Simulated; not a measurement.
A scan (energy against volume; even scaling of the relaxed cell, symmetry kept) gave these values. All values below come from r2SCAN (plane waves to 500 eV, PAW, scalar-relativistic).

* **Bulk modulus at fixed cell shape B₀ (third-order Birch-Murnaghan fit)**: 114 GPa
* **Pressure derivative B₀′ (fit)**: 4.5
* **Equilibrium volume of the fit**: 14.40 Å³/atom

Question: Of these crystals, all scanned alike, which one is it?
A) Te (trigonal-Te type, space group P3_121)
B) Al₂Cu (Al2Cu type, space group I4/mcm)
C) CdGeAs₂ (chalcopyrite)
D) NiSi (MnP type, space group Pnma)

Answer: B, Al₂Cu (Al2Cu type, space group I4/mcm). The others have, for the bulk modulus at fixed cell shape: CdGeAs2 61.3 GPa, Te 19.8 GPa, NiSi 181 GPa

Al2Cu is run without spin polarisation. All were relaxed with their symmetry unable to fall. NiSi is run without spin polarisation. Relaxed CdGeAs2 has the space group of a phase filed in the COD or a table of measured cells, and wasn't matched to it further. Spin-orbit coupling is left out. With the shape held, the modulus is that of even scaling; a crystal free to change shape is softer.

(Under strain, the slope of the energy per volume gives the stress and its curvature an elastic modulus.)
